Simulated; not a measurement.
SiRu:
```yaml
crystal:
  lattice:
    - [2.90945, 0.00000, 0.00000]
    - [0.00000, 2.90945, 0.00000]
    - [0.00000, 0.00000, 2.90945]
  atoms:
    - { symbol: Si, position: [0.50000, 0.50000, 0.50000] }
    - { symbol: Ru, position: [0.00000, 0.00000, 0.00000] }
```

Relaxed with PBEsol.

Task: Decompose the optical modes at the zone centre into irreducible representations, and say which are infrared and Raman allowed.

Result: Point group m-3m: Γ_opt = T1u. Infrared: T1u. Raman: none.

Task: Assign frequencies (DFPT, DFT-PBEsol with PAW potentials).

Result: T1u 240 cm⁻¹.

Space group Pm-3m (CsCl type). The workflow started from a Materials Project entry (that database holds measured and hypothetical structures alike); the Crystallography Open Database copy checked does not list it. Whether it is the stable phase at ambient conditions was not checked. Symmetry was held in the PBEsol relaxation; of distortions, only those at the zone centre were tested. The run is not spin-polarised. As this level gives no gap, phonon frequencies hold no LO–TO term and depend on the k-mesh and smearing (Fermi–Dirac, 0.1 eV here).

Potentials: the later of the program's two PAW sets.
